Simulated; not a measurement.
A starting guess for Au:

```yaml
crystal:
  lattice:
    - [0.00000, 2.04000, 2.04000]
    - [2.04000, 0.00000, 2.04000]
    - [2.04000, 2.04000, 0.00000]
  atoms:
    - { symbol: Au, position: [0.00000, 0.00000, 0.00000] }
```

What pressure does DFT-PBE+D3(BJ) with PAW potentials find here?

2.8 GPa.

Cell and atoms are relaxed under the start's symmetry. What changes?

The volume grows by 1.6 % and the energy changes by -2 meV/atom; space group Fm-3m. Structure at the end of this first relaxation, on a 14 × 14 × 14 k-mesh:
```yaml
crystal:
  lattice:
    - [0.00000, 2.05102, 2.05102]
    - [2.05102, 0.00000, 2.05102]
    - [2.05102, 2.05102, 0.00000]
  atoms:
    - { symbol: Au, position: [0.00000, 0.00000, 0.00000] }
```

The PBE+D3(BJ) relaxation kept the symmetry of its start. The pairwise dispersion correction was not fitted to metals. Scalar-relativistic: spin–orbit coupling is off unless named, which matters more the heavier the elements.

Potentials: the later of the program's two PAW sets.
